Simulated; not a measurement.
MgCu$_{2}$SiS$_{4}$:
```
CELL_PARAMETERS angstrom
      7.51859     0.00000     0.00000
      0.00000     6.34632     0.00000
      0.00000     0.00000     6.13192
ATOMIC_POSITIONS crystal
  Mg 0.50000 0.65626 0.99686
  Mg 0.00000 0.34374 0.49686
  Si 0.50000 0.32122 0.49895
  Si 0.00000 0.67878 0.99895
  Cu 0.75205 0.17779 0.00691
  Cu 0.74795 0.82221 0.50691
  Cu 0.24795 0.17779 0.00691
  Cu 0.25205 0.82221 0.50691
  S  0.72888 0.15909 0.37409
  S  0.77112 0.84091 0.87409
  S  0.27112 0.15909 0.37409
  S  0.22888 0.84091 0.87409
  S  0.50000 0.30067 0.84871
  S  0.00000 0.69933 0.34871
  S  0.50000 0.64507 0.39840
  S  0.00000 0.35493 0.89840
```

Relaxed with PBEsol.

Task: Give charges and volumes of the independent atoms from Bader basins, with the unnamed program at the PBEsol level (PAW).

Result: 

| atom | Bader charge (e) | Bader volume (Å³) |
|---|---|---|
| Mg1 | +1.63 | 6.7 |
| Si3 | +2.47 | 6.7 |
| Cu5 | +0.45 | 14.1 |
| S9 | -1.24 | 26.1 |
| S13 | -1.26 | 25.9 |
| S15 | -1.26 | 26.5 |

Space group Pmn2_1. The workflow started from a Materials Project entry (that database holds measured and hypothetical structures alike); the Crystallography Open Database files this formula in space group No. 31, but the cells were not matched. Its standing as an ambient phase is unchecked. Symmetry was held in the PBEsol relaxation; its stability against distortions is not shown here. The run is not spin-polarised.

Potentials: the later of the program's two PAW sets.
